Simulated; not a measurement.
Screening candidate structures of Si2Bi2Se

Level of theory: DFT PBE, scalar-relativistic, plane waves, PAW. Each cell gets a short relaxation within its symmetry: 420 eV, a coarse mesh through Γ, smearing of 0.15 eV, at most 16 steps to 0.08 eV/Å and 0.8 GPa. No spin polarisation. Energies are free energies per atom, good to about 0.1 eV/atom between metallic cells, end volumes are rough, and groups of ends are read at 0.1 Å.

The candidates are structure types from databases with the species swapped, cells proposed by chemical analogy and random cells on Wyckoff sites, with guessed sizes.

| # | made from | sites | V start (Å³/atom) |
| --- | --- | --- | --- |
| 1 | LaMg2Si2 cell (P4/mmm) | Si 2h; Bi 2e; Se 1a | 27.4 |
| 2 | BaCu2O2 cell (I4_1/amd) | Si 8d; Bi 8e; Se 4a | 24.6 |
| 3 | proposed by analogy (R-3m) | Si 6c; Bi 6c; Se 3a | 23.0 |
| 4 | Bi2TeO2 cell (Fmm2) | Si 8c; Bi 8b; Se 4a | 21.3 |
| 5 | random sites (Amm2) | Si 4d; Bi 4c; Se 2a | 27.7 |
| 6 | Li2CuO2 cell (C2/m) | Si 4i; Bi 4i; Se 2b | 21.7 |
| 7 | random sites (P6/mmm) | Si 3f, 1a; Bi 2d, 2e; Se 2c | 23.3 |
| 8 | random sites (Cmmm) | Si 4l; Bi 4i; Se 2d | 28.7 |
| 9 | random sites (F-43m) | Si 16e; Bi 16e; Se 4d, 4b | 29.7 |
| 10 | random sites (P6mm) | Si 2b; Bi 2b; Se 1a | 25.6 |
| 11 | random sites (C2/m) | Si 4e; Bi 4f; Se 2a | 24.6 |
| 12 | Ce2CdPt2 cell (Cmmm) | Si 4g, 4i; Bi 4h, 4j; Se 4e | 24.2 |
| 13 | Ta2CS2 cell (R-3m) | Si 6c; Bi 6c; Se 3a | 21.4 |
| 14 | random sites (P4/mmm) | Si 1a, 1c; Bi 2h; Se 1b | 26.4 |
| 15 | proposed by analogy (P-3m1) | Si 2c; Bi 2d; Se 1b | 23.0 |
| 16 | proposed by analogy (P-3m1) | Si 2d; Bi 2d; Se 1a | 23.0 |
| 17 | proposed by analogy (Imm2) | Si 4d; Bi 4d; Se 2b | 28.6 |
| 18 | NiH2O2 cell (P-3m1) | Si 2d; Bi 2d; Se 1a | 21.6 |
| 19 | random sites (Pmmm) | Si 1g, 1a; Bi 2r; Se 1h | 23.8 |
| 20 | random sites (Pmmm) | Si 1h, 1e; Bi 1f, 1c; Se 1g | 29.5 |
| 21 | random sites (P-3m1) | Si 2d, 2c; Bi 3e, 1b; Se 2d | 28.6 |
| 22 | random sites (P6/mmm) | Si 2c; Bi 2e; Se 1b | 26.7 |
| 23 | proposed by analogy (Cmc2_1) | Si 8b; Bi 8b; Se 4a | 27.2 |
| 24 | Bi2SeO2 cell (I4/mmm) | Si 4c; Bi 4e; Se 2a | 20.6 |
| 25 | EuAs2Pd2 cell (Cm) | Si 2a, 2a; Bi 2a, 2a; Se 2a | 22.5 |
| 26 | random sites (Cmmm) | Si 2d, 2c; Bi 4k; Se 2a | 26.3 |
| 27 | TbSi2Pd2 cell (I4/mmm) | Si 4d; Bi 4e; Se 2a | 23.6 |

**Question.** Rank the ends, and say which starts fall together.

**Answer.** The lowest end has space group Imm2 (No. 44) and 31.5 Å³/atom; only candidate 17 reaches it. The lowest start before relaxing, candidate 3, ends 0.20 eV/atom higher, so unrelaxed energies would have misled. 3 other ends lie within 0.1 eV/atom of it, so the top isn't resolved yet.

```
 #  E start (eV/atom)  E end (eV/atom)  end group  V end (Å³/atom)       finished  same end as
17               0.32             0.00       Imm2             31.5            yes            -
23               1.56             0.00     Cmc2_1             31.7            yes            -
 6               1.07             0.08       C2/m             25.6  stopped early            -
25               0.76             0.09         Cm             25.7  stopped early            -
27               0.75             0.11     I4/mmm             24.4            yes            -
18               8.73             0.13      P-3m1             26.5            yes            -
13               0.47             0.14       R-3m             24.6            yes            -
 3               0.22             0.20       R-3m             24.5            yes            -
14               2.35             0.20     P4/mmm             24.8            yes            -
 4               2.31             0.21       Fmm2             29.7  stopped early            -
16               1.15             0.21      P-3m1             24.7            yes            -
15               0.60             0.23      P-3m1             28.6            yes            -
24               1.63             0.23     I4/mmm             25.4            yes            -
 5               4.62             0.24       Amm2             38.5            yes            -
12               0.40             0.24       Cmmm             24.8            yes            -
 8               0.92             0.29       Cmmm             29.1            yes            -
10               1.65             0.29     P6/mmm             26.9  stopped early            -
22               1.23             0.29     P6/mmm             29.2            yes            -
 2               2.43             0.35   I4_1/amd             25.4            yes            -
11               1.60             0.36       Cmmm             28.2            yes            -
26               6.77             0.40     P4/mmm             25.9  stopped early            -
 1               0.58             0.50     P4/mmm             26.2            yes            -
21               0.96             0.51      P-3m1             29.2            yes            -
 9               1.61             0.57      F-43m             30.2            yes            -
19               2.88             0.59       Pmmm             37.2            yes            -
20               1.88             0.75       Pmmm             33.0            yes            -
 7               5.44             1.37     P6/mmm             44.0            yes            -
```

Energies count from the lowest end; groups are read at 0.1 Å. Cells stopped early, at the step cap or the time limit, are upper bounds. Ends are matched loosely, so a merged end can be a slightly distorted copy, and ends listed apart can be strained forms of one structure.

These runs have no spin–orbit coupling, which can matter for Bi. The runs shown took about 11 CPU minutes on AMD EPYC 9R45 96-Core Processor (Zen 5), a shared host. Some candidate types were left out of the draw beforehand, so a known form may be missing.
